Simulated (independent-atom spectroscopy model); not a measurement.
**Angle-resolved photoemission from 2.5 nm InP on GaN**

Calculated: angle-resolved photoelectron peak ratio of a uniform film on a substrate, with effective attenuation lengths from TPP-2M inelastic mean free paths (nominal band gaps) corrected for elastic scattering by the single-scattering albedo, Dirac-Hartree-Slater cross sections, magic-angle geometry in the dipole approximation. Angles are from the surface normal. Film InP (4.68 g/cm³) on GaN (6.15 g/cm³), photon energy 9251.7 eV, peaks In 2p3/2 (film) and Ga 2s (substrate).

Attenuation lengths: 8.59 nm for the film peak in the film, 11.9 nm for the substrate peak in the film and 9.61 nm in the substrate.

The ratio is R = R∞·[1 − exp(−d/(L_f cos θ))]/exp(−d/(L_s cos θ)), with L_f and L_s the first two lengths and R∞ = 1.969 the ratio of the bulk signals, which holds the third.

```csv
emission angle (°),film/substrate ratio
0,0.614
10,0.624
20,0.656
30,0.717
40,0.819
45,0.895
50,0.995
55,1.13
```
